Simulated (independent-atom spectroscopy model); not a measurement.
**X-ray reflectivity of Sn / In / PbS / SrTiO₃**

Model calculation of the specular X-ray reflectivity by Parratt recursion with Névot-Croce roughness and Henke factors; no beam divergence or background; θ is the grazing angle of incidence, not 2θ. Photon energy 8047.8 eV; layers from the top.

```tsv
layer	density (g/cm³)	thickness (nm)	roughness of its top (nm)
Sn	6.6	1.84	0.61
In	6.75	1.73	0.46
PbS	7.11	35.5	0.5
SrTiO₃	5.12	substrate	0.9
```

(θ (°), log₁₀ R): (0.080, -0.02), (0.110, -0.03), (0.140, -0.04), (0.170, -0.05), (0.200, -0.07), (0.230, -0.08), (0.260, -0.11), (0.290, -0.14), (0.320, -0.21), (0.350, -0.46), (0.380, -0.79), (0.410, -1.14), (0.440, -1.25), (0.470, -1.50), (0.500, -1.67), (0.530, -1.71), (0.560, -1.97), (0.590, -2.07), (0.620, -2.08), (0.650, -2.31), (0.680, -2.43), (0.710, -2.40), (0.740, -2.58), (0.770, -2.76), (0.800, -2.72), (0.830, -2.81), (0.860, -3.03), (0.890, -3.06), (0.920, -3.05), (0.950, -3.23), (0.980, -3.37), (1.010, -3.33), (1.040, -3.41), (1.070, -3.61), (1.100, -3.64), (1.130, -3.62), (1.160, -3.77), (1.190, -3.91), (1.220, -3.88), (1.250, -3.92)

The reflectivity stays below one half from 0.35° on. Away from its ends the grid shows 4 minima deeper than 0.02 in log₁₀ R, and log₁₀ R is -3.9 at 1.25°. Above the critical angle this step would barely resolve the fastest fringes.
